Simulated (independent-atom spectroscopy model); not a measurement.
## KPrO₂: X-ray fluorescence

Material: KPrO₂, density 4.936 g/cm³ (from a cell in the Crystallography Open Database). Simulated primary fluorescence of a thick homogeneous sample (Sherman equation, xraylib cascade cross sections); no secondary enhancement or detector response. Only a fixed set of main lines is modelled (Kα, Kβ; from Sc Lℓ, Lη, Lα, Lβ1-4,6,15, Lγ1-3; from Gd Mα and Mβ, which are rough), and Siegbahn partners within 80 eV are merged at their weighted mean. Lines under 1 keV or 0.3 % are left out.

Input settings:

```yaml
task: "xrf"
elements: ["K", "Pr", "O"]
counts: [1, 1, 2]
density: 4.936   # g/cm^3
photon_energy: 15.0   # keV
incidence_angle: 30   # deg
take_off_angle: 60   # deg
```

Conditions: 15 keV photons, incidence 30°, take-off 60° from the surface.

| energy (keV) | assignment | relative intensity | depth (μm) |
| --- | --- | --- | --- |
| 3.313 | K Kα1,2 | 13.9 | 2.5 |
| 3.590 | K Kβ1,3 | 1.9 | 3.0 |
| 4.453 | Pr Lℓ | 3.1 | 3.5 |
| 4.929 | Pr Lη | 1.5 | 4.3 |
| 5.031 | Pr Lα1,2 | 100.0 | 4.5 |
| 5.489 | Pr Lβ1 | 68.6 | 5.3 |
| 5.497 | Pr Lβ4 | 12.5 | 5.3 |
| 5.593 | Pr Lβ3 | 19.5 | 5.5 |
| 5.660 | Pr Lβ6 | 1.1 | 5.6 |
| 5.851 | Pr Lβ2,15 | 21.6 | 6.0 |
| 6.327 | Pr Lγ1 | 8.4 | 3.9 |
| 6.610 | Pr Lγ2,3 | 4.8 | 3.4 |

The depth is the 1/e sampling depth of each line in this geometry.

No peak is listed for O: its lines are not excited, lie outside the range or fall under the cut.
